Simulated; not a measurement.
An input:

Input:
```yaml
crystal:
  lattice:
    - [6.8059946138, 0.0, 0.0]
    - [0.0, 6.8059946138, 0.0]
    - [0.0, 0.0, 7.0756655243]
  atoms:
    - { symbol: In, position: [0.5, 0.0, 0.0] }
    - { symbol: In, position: [0.5, 0.0, 0.5] }
    - { symbol: In, position: [0.0, 0.5, 0.5] }
    - { symbol: In, position: [0.0, 0.5, 0.0] }
    - { symbol: In, position: [0.6540680548, 0.6540680548, 0.2579541806] }
    - { symbol: In, position: [0.3459319452, 0.3459319452, 0.7420458194] }
    - { symbol: In, position: [0.8459319452, 0.1540680548, 0.7579541806] }
    - { symbol: In, position: [0.1540680548, 0.8459319452, 0.2420458194] }
    - { symbol: In, position: [0.3459319452, 0.3459319452, 0.2579541806] }
    - { symbol: In, position: [0.6540680548, 0.6540680548, 0.7420458194] }
    - { symbol: In, position: [0.1540680548, 0.8459319452, 0.7579541806] }
    - { symbol: In, position: [0.8459319452, 0.1540680548, 0.2420458194] }
    - { symbol: Co, position: [0.8471504203, 0.8471504203, 0.0] }
    - { symbol: Co, position: [0.1528495797, 0.1528495797, 0.0] }
    - { symbol: Co, position: [0.6528495797, 0.3471504203, 0.5] }
    - { symbol: Co, position: [0.3471504203, 0.6528495797, 0.5] }
kpoints:
  mp_grid: { grid: [6, 6, 6] }
  band_path:
    path:
      - [[0.0, 0.0, 0.0], [0.0, 0.5, 0.0], [0.5, 0.5, 0.0], [0.0, 0.0, 0.0], [0.0, 0.0, 0.5], [0.0, 0.5, 0.5], [0.5, 0.5, 0.5], [0.0, 0.0, 0.5]]  # Γ-X-M-Γ-Z-R-A-Z
      - [[0.0, 0.5, 0.0], [0.0, 0.5, 0.5]]  # X-R
      - [[0.5, 0.5, 0.0], [0.5, 0.5, 0.5]]  # M-A
    npoints: 7
hamiltonian:
  xc: r2scan
  pseudopotentials: { kind: paw }
scf:
  n_extra_bands: 32
  convergence: { dr2_threshold: 0.0000000001 }
  occupations: { method: gaussian, width: 0.1 }
checkpoint: { write: metal.run }
output:
  forces: true
  stress: true
  eigenvalues: true
  cutoff_correction: 700 eV
  dos:
    e_range: [-15.0, 12.0]
    de: 0.05
    nscf_kmesh: { grid: [9, 9, 9] }
    projected: { site_lists: { cell: [Co, In] } }
```

Problem. How many symmetry operations and irreducible k-points will the run report?

Solution. 16 operations, 40 of 216 k-points.

Problem. With a cutoff of 500 eV, how many plane waves at Γ?

Solution. 8353.

It took very roughly 13 core-minutes on shared server cores.

Space group P4_2/mnm. The first step of the workflow began from a Materials Project structure, measured or hypothetical; the Crystallography Open Database files this formula in space group No. 136, but the cells were not matched. Its standing as an ambient phase is unchecked. Symmetry was held in the r²SCAN relaxation; its stability against distortions is not shown here. The run is not spin-polarised.

Potentials: the later of the program's two PAW sets.

The program is a plane-wave DFT code.
